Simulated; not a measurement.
**Sc3FeC4: relaxation**

The command:

```bash
dft run input.yaml --threads 2 --pin off --max-ram 4096MiB --backend cpu --events-out ev --progress --plain --runs-dir out
```

The input file (plane waves):

```yaml
crystal:
  lattice:
    - [0.046625, 4.28451, -0.088422]
    - [3.531668, 0.035847, -0.00298]
    - [1.794495, 2.282222, -6.18531]
  atoms:
    - { symbol: Fe, position: [0.989196, 0.504824, 0.988382], spin: 4.0 }
    - { symbol: Sc, position: [0.48872, 0.014988, 0.009752] }
    - { symbol: Sc, position: [0.804605, 0.807077, 0.365778] }
    - { symbol: Sc, position: [0.19987, 0.209263, 0.61796] }
    - { symbol: C, position: [0.454963, 0.628604, 0.756716] }
    - { symbol: C, position: [0.796924, 0.632485, 0.747112] }
    - { symbol: C, position: [0.54724, 0.360921, 0.255851] }
    - { symbol: C, position: [0.186167, 0.374175, 0.253639] }
kpoints:
  mp_grid: { grid: [5, 5, 3], shift: [0.0, 0.0, 0.0] }
magnetization:
  spin_polarized: true
scf:
  occupations: { method: fermi_dirac, width: 0.05 }
  lower_state_search: "off"
hamiltonian:
  pseudopotentials: { kind: paw }
  xc: pbe
  hubbard:
    sites: [{ species: Fe, l: d, u_eff: 5.81 }]
    projectors: all-electron-ortho-atomic
basis:
  ecutwfc: 420
  fft_grid_basis: typed
relax:
  max_steps: 40
  cell: { p_target: 0.0 }
  f_tol: 0.03
output:
  forces: true
  stress: true
  eigenvalues: true
  populations: true
  elf: true
  write_potential: true
  volumetric_format: npy
  dos:
    e_range: [-12, 8]
    de: 0.05
    projected: { site_lists: { C: [C], Fe: [Fe], Sc: [Sc] } }
  bader: false
checkpoint:
  read: saved_state
```

Origin of the cell: a strained cell with displaced atoms, so it need not be a known compound.

The saved state is a converged single point of the same cell, with its larger moments on Fe1 up.

Steps («new basis» is an SCF on plane waves selected anew at the same cell):

```json
{"step": "1", "ΔF (meV/atom)": "0.0", "max force component (eV/Å)": "2.490", "P (GPa)": "3.63", "volume (Å³)": "92.85", "SCF iterations": "21", "step was": "accepted"}
{"step": "2", "ΔF (meV/atom)": "-75.3", "max force component (eV/Å)": "1.613", "P (GPa)": "1.62", "volume (Å³)": "93.34", "SCF iterations": "71", "step was": "accepted"}
{"step": "3", "ΔF (meV/atom)": "-111.0", "max force component (eV/Å)": "1.597", "P (GPa)": "2.58", "volume (Å³)": "94.48", "SCF iterations": "108", "step was": "accepted"}
{"step": "4", "ΔF (meV/atom)": "-121.5", "max force component (eV/Å)": "0.907", "P (GPa)": "-1.25", "volume (Å³)": "95.46", "SCF iterations": "14", "step was": "accepted"}
{"step": "5", "ΔF (meV/atom)": "-126.2", "max force component (eV/Å)": "0.165", "P (GPa)": "0.24", "volume (Å³)": "95.15", "SCF iterations": "30", "step was": "accepted"}
{"step": "6", "ΔF (meV/atom)": "-127.2", "max force component (eV/Å)": "0.041", "P (GPa)": "0.21", "volume (Å³)": "95.10", "SCF iterations": "10", "step was": "accepted"}
{"step": "7", "ΔF (meV/atom)": "-127.2", "max force component (eV/Å)": "0.020", "P (GPa)": "-0.05", "volume (Å³)": "95.23", "SCF iterations": "7", "step was": "accepted"}
{"step": "8", "ΔF (meV/atom)": "-127.3", "max force component (eV/Å)": "0.004", "P (GPa)": "0.00", "volume (Å³)": "95.20", "SCF iterations": "22", "step was": "accepted"}
{"step": "9", "ΔF (meV/atom)": "-127.3", "max force component (eV/Å)": "0.001", "P (GPa)": "0.00", "volume (Å³)": "95.20", "SCF iterations": "15", "step was": "accepted"}
{"step": "10", "ΔF (meV/atom)": "-128.6", "max force component (eV/Å)": "0.003", "P (GPa)": "0.14", "volume (Å³)": "95.20", "SCF iterations": "21", "step was": "new basis"}
{"step": "11", "ΔF (meV/atom)": "-128.6", "max force component (eV/Å)": "0.007", "P (GPa)": "0.02", "volume (Å³)": "95.27", "SCF iterations": "7", "step was": "accepted"}
{"step": "12", "ΔF (meV/atom)": "-128.7", "max force component (eV/Å)": "0.008", "P (GPa)": "0.02", "volume (Å³)": "95.27", "SCF iterations": "22", "step was": "new basis"}
```

Before:

Space group P1 (No. 1); the run's cell has a = 4.286 Å, b = 3.532 Å, c = 6.833 Å, α = 74.53°, β = 69.18°, γ = 88.79°. Shortest distances: C–C 1.44 Å, C–Fe 2.03 Å, C–Sc 2.29 Å, Fe–Sc 2.72 Å, Sc–Sc 3.02 Å, Fe–Fe 3.53 Å.

After:

Space group Immm (No. 71); the run's cell has a = 4.631 Å, b = 3.329 Å, c = 6.806 Å, α = 75.87°, β = 70.12°, γ = 90.05°. Shortest distances: C–C 1.40 Å, C–Fe 2.30 Å, C–Sc 2.36 Å, Fe–Sc 2.83 Å, Sc–Sc 3.25 Å, Fe–Fe 3.33 Å.

```yaml
crystal:
  lattice:
    - [-0.00335, 4.63080, 0.00148]
    - [3.32882, -0.00024, 0.00023]
    - [1.66213, 2.31752, -6.17920]
  atoms:
    - { symbol: Fe, position: [0.99596, 0.50404, 0.99940] }
    - { symbol: Sc, position: [0.49596, 0.00404, 0.99940] }
    - { symbol: Sc, position: [0.81109, 0.81903, 0.36932] }
    - { symbol: Sc, position: [0.18083, 0.18905, 0.62948] }
    - { symbol: C, position: [0.47709, 0.63689, 0.73444] }
    - { symbol: C, position: [0.77947, 0.63639, 0.73449] }
    - { symbol: C, position: [0.51483, 0.37119, 0.26435] }
    - { symbol: C, position: [0.21245, 0.37169, 0.26431] }
```

```yaml
Free_energy_lowered_by: 128.7 meV/atom
Volume_change: 2.60 %
Final_pressure: 0.02 GPa
Relaxation_steps_listed: 12
Gap_on_the_mesh: none (metal)
Site_moments_at_the_end_small_spheres_which_read_low: Fe1 +2.6 μB
Total_moment: 2.29 μB
```

Caveats: the k mesh is coarse if the cell is a metal; the magnetic state was chosen at the start cell and may not be the lowest after relaxing; the program can leave such a cell on a higher state.

It ran for 17 min on 2 threads of Arm Neoverse V2 (shared host), peak memory 1.1 GiB, from a saved density.
